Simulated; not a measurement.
Rb2O (anti-fluorite)

```
Rb2O
1.0
    2.38578     1.37743     3.89718
   -2.38578     1.37743     3.89718
    0.00000    -2.75486     3.89718
Rb O
2 1
Direct
  0.25001   0.25001   0.25001
  0.74999   0.74999   0.74999
  0.00000   0.00000   0.00000
```

Scan: atom 3 (O, nearest neighbour Rb at 2.922 Å; its periodic images, 4.8 Å or more away, move with it) is displaced along Cartesian [110], direction (0.707, 0.707, 0.000) in Cartesian axes, by s. The other atoms stay.

All values below come from r2SCAN (plane waves to 500 eV, PAW, scalar-relativistic). k mesh 7×7×7 (Γ-centred), Fermi-Dirac smearing 0.05 eV. E stands for the smeared free energy. Rb2O was relaxed with its symmetry unable to fall. The relaxation of Rb2O began in R-3m and ended in this group. The zero of ΔE is the undisplaced structure.

```json
[
 {"s (Å)": "-0.880", "ΔE (meV/cell)": "1087"},
 {"s (Å)": "-0.704", "ΔE (meV/cell)": "594"},
 {"s (Å)": "-0.528", "ΔE (meV/cell)": "withheld"},
 {"s (Å)": "-0.352", "ΔE (meV/cell)": "116"},
 {"s (Å)": "-0.176", "ΔE (meV/cell)": "27"},
 {"s (Å)": "0.000", "ΔE (meV/cell)": "0"},
 {"s (Å)": "0.176", "ΔE (meV/cell)": "27"},
 {"s (Å)": "0.352", "ΔE (meV/cell)": "116"},
 {"s (Å)": "0.528", "ΔE (meV/cell)": "withheld"},
 {"s (Å)": "0.704", "ΔE (meV/cell)": "594"},
 {"s (Å)": "0.880", "ΔE (meV/cell)": "1087"}
]
```

### Question
Fit an even polynomial form (powers 2, 4) to the given rows and predict ΔE at s = 0.528.

### Answer
Least squares on the 9 given rows: ΔE = (837.8)·s² + (730.3)·s⁴, in meV/cell with s in Å; root-mean-square residual 0.6 meV/cell. At 0.528 the fit gives 290 meV/cell; the calculation gives 291 meV/cell, so the interpolation is off by -1 (-0.3 %). The quadratic term alone would give 234 meV/cell.

(A displaced cell: forces are minus the slopes of the energy, force constants its curvatures, and phonons follow from these.)
